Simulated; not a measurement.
MoGeN$_{4}$Si:
```
CELL_PARAMETERS angstrom
      2.93894     0.00000     0.00000
     -1.46947     2.54519     0.00000
      0.00000     0.00000    41.00000
ATOMIC_POSITIONS crystal
  N  0.66667 0.33333 0.41295
  Si 0.00000 0.00000 0.42457
  N  0.00000 0.00000 0.46691
  Mo 0.33333 0.66667 0.49687
  N  0.00000 0.00000 0.52673
  Ge 0.00000 0.00000 0.57181
  N  0.66667 0.33333 0.58705
```
The layer is periodic in x and y and isolated along z.

Relaxed with r²SCAN+D4.

All from the unnamed program at the r²SCAN+D4 level (PAW), unless another level is named. Give the band gap.

1.47 eV (indirect).

Next, the hole effective mass, in the valley at Γ?

3.3 mₑ.

And the electron effective mass with spin–orbit coupling, in the valley at K?

band 1: 0.37 mₑ; band 2: 0.40 mₑ.

Space group P3m1 (Janus MA2Z4-type). The layer was typed in or built on a layer type; whether it exists free-standing was not checked. Symmetry was held in the r²SCAN+D4 relaxation; its stability against distortions is not shown here. The run is not spin-polarised. Scalar-relativistic: spin–orbit coupling is off unless named, which matters more the heavier the elements.

Potentials: the later of the program's two PAW sets.
